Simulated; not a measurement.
Li₂Se:
Space group Fm-3m (No. 225); a = b = c = 6.0062 Å, α = β = γ = 90.00°

```tsv
atom	site	symmetry	x	y	z
Li	8c	-43m	0.2500	0.2500	0.2500
Se	4a	m-3m	0.0000	0.0000	0.0000
```
(The calculation used a cell of 3 atoms; values per cell refer to that cell.)

Relaxed with PBE.

Give the optical modes at the zone centre with their infrared and Raman activity from DFPT, PBE in a plane-wave PAW code.

Transverse frequencies, without the LO–TO term; a row sums one degenerate level.

| ω (cm⁻¹) | degeneracy | IR ((D/Å)²/amu) | Raman (Å⁴/amu) | activity | symmetry |
|---|---|---|---|---|---|
| 271 | 3 | 21.70 | 0 | IR | T1u |
| 338 | 3 | 0.00 | 20 | Raman | T2g |

How high does the top mode go among those that the LO–TO term moves?

373 cm⁻¹ for q along x.

The PBE relaxation kept the symmetry of its start; phonons on a q-mesh show no instability.

Potentials: the later of the program's two PAW sets.
